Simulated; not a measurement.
## Profile along the La–N line in LaN (rock salt)

LaN (rock salt)

Space group Fm-3m (No. 225); a = 5.3104 Å, b = 5.3104 Å, c = 5.3104 Å, α = 90.00°, β = 90.00°, γ = 90.00°

```tsv
atom	site	symmetry	x	y	z
La	4b	m-3m	0.5000	0.5000	0.5000
N	4a	m-3m	0.0000	0.0000	0.0000
```
(The calculation used a cell of 2 atoms; values per cell refer to that cell.)

Fields along a shortest La–N line of a {100} plane (2.66 Å), from La to N, interpolated on the slice's grid (step about 0.2 Å). All values below come from PBE (plane waves to 420 eV, PAW, scalar-relativistic). k mesh 15×15×15. Near the nuclei the fields are pseudised (PAW); where an atom keeps semicore shells as valence, they peak there. At this level the bands of LaN touch or barely overlap. LaN is run without spin polarisation. LaN was relaxed with its symmetry unable to fall. The relaxation of LaN began in P3_121 and ended in this group.

```
distance from La (Å)  valence electron density (e/Å³)  electron localisation function
--------------------  -------------------------------  ------------------------------
0.00                                             1.36                               x
0.27                                             1.43                               x
0.53                                             1.65                            0.63
0.80                                             1.35                            0.83
1.06                                             0.65                            0.63
1.33                                             0.31                            0.18
1.60                                             0.35                            0.39
1.86                                             0.77                            0.78
2.13                                             1.98                            0.78
2.39                                             3.44                               x
2.66                                             3.49                               x
```

x: too close to a nucleus for the ELF to mean much.

Density on the La–N line (2.66 Å) at its density minimum, 1.4 Å from La: 0.29 e/Å³. ELF at that point: 0.2.
